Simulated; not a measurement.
Mg in space group Fd-3m (No. 227; Mg on 8a, Mg on 16d) at seven volumes, r²SCAN in a plane-wave PAW code, scaled uniformly. One row is withheld.

```csv
V (Å³/atom),P (GPa)
21.320,?
22.023,2.62
22.726,1.21
23.429,-0.01
24.131,-1.06
24.834,-1.96
25.537,-2.75
```

Task: Fit the shown pressures and predict the withheld one.

Result: Third-order Birch–Murnaghan: P = (3/2)B₀(x^(7/2) − x^(5/2))[1 + (3/4)(B′ − 4)(x − 1)] with x = (V₀/V)^(2/3). Least squares on the six rows gives V₀ = 23.424 Å³/atom, B₀ = 37.67 GPa, B′ = 3.91. At V = 21.320, x = 1.0648 and P = 4.26 GPa. The run itself gave 4.26 GPa.

The start of the workflow was typed in or built on a structure type; neither database checked (COD, Materials Project) lists it. It is not the phase usual at ambient conditions (space group No. 194). The r²SCAN relaxation kept the symmetry of its start; whether a distortion lowers the energy is not shown.

Potentials: the earlier of the program's two PAW sets. The files were generated under PBE; for other functionals the program regenerates the frozen cores, and for LDA and PBEsol the local potential too.
